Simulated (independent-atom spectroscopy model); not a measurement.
Simulated: angle-resolved photoelectron peak ratio of a uniform film on a substrate, with effective attenuation lengths from TPP-2M inelastic mean free paths (nominal band gaps) corrected for elastic scattering by the single-scattering albedo, Dirac-Hartree-Slater cross sections, magic-angle geometry in the dipole approximation. Angles are from the surface normal. Film PbS (6.7 g/cm³) on InP (4.81 g/cm³), photon energy 9251.7 eV, peaks Pb 3p3/2 (film) and In 2p3/2 (substrate).

Attenuation lengths: 8.60 nm for the film peak in the film, 7.77 nm for the substrate peak in the film and 8.48 nm in the substrate.

Q: The model is R = R∞·[1 − exp(−d/(L_f cos θ))]/exp(−d/(L_s cos θ)), with L_f and L_s the lengths of the film and substrate peaks in the film, and R∞ = 0.9568 the ratio of the two bulk signals. How thick is the film?

```csv
emission angle (°),film/substrate ratio
0,0.654
10,0.668
20,0.711
30,0.795
40,0.944
45,1.06
50,1.22
55,1.46
```

A: d = 4.3 nm. At normal emission 1 − exp(−d/L_f) = 0.393 and exp(−d/L_s) = 0.575, which gives R ≈ 0.654.
